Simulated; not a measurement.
LaHfO and its competing phases

All numbers below come from DFT PBE, scalar-relativistic, plane waves, PAW. All cells share a 420 eV cutoff and Γ-centred k meshes spaced about 0.3 Å⁻¹ or finer (0.25 for metals, 2π included). No spin polarisation.

The zero of energy is the elements' standard structures at the same level (O₂ as a molecule); no fitted shifts are applied.

All energies are static (0 K, no zero-point motion). Spin–orbit coupling, which can matter for Hf, is left out.

The competitors are the elements and 6 reference phases of this chemical system (from databases or known types: HfO2, HfO3, La2Hf2O7, La2O3, LaO, LaO2), relaxed at the same level; other known phases may be missing.

The candidate was reached from: a relaxed cell, shaken at random and relaxed again.

```xyz
6
Lattice="3.7709 -4.2775 0.0000 3.7709 4.2775 0.0000 0.0000 0.0000 3.6884" Properties=species:S:1:pos:R:3 pbc="T T T"
La    3.7709    1.9961    0.0000
La    3.7709   -1.9961    0.0000
Hf    5.9140    0.0000    1.8442
Hf    1.6277    0.0000    1.8442
O     1.8854    2.1388    1.8442
O     1.8854   -2.1388    1.8442
```

The lowest competing mixture at this composition:

```tsv
phase	space group	source	share of atoms	ΔE_f (eV/atom)
La	-	element	0.1111	0.000
Hf	-	element	0.3333	-0.0012
La2O3	Ia-3 (No. 206)	COD	0.5556	-3.419
```

The lowest database cell of Hf (-0.0012) lies slightly below the reference, hence the non-zero entry.

Q: What are the hull's energy here, the candidate's formation energy and its margin?

A: The hull lies at -1.900 eV/atom, the weighted sum of the last column. The candidate has -1.778 eV/atom, which is 122 meV/atom above it. The candidate matches no cell in the subsets of the Crystallography Open Database and the Materials Project at hand. It is metastable at best. Phonons aren't part of this comparison.
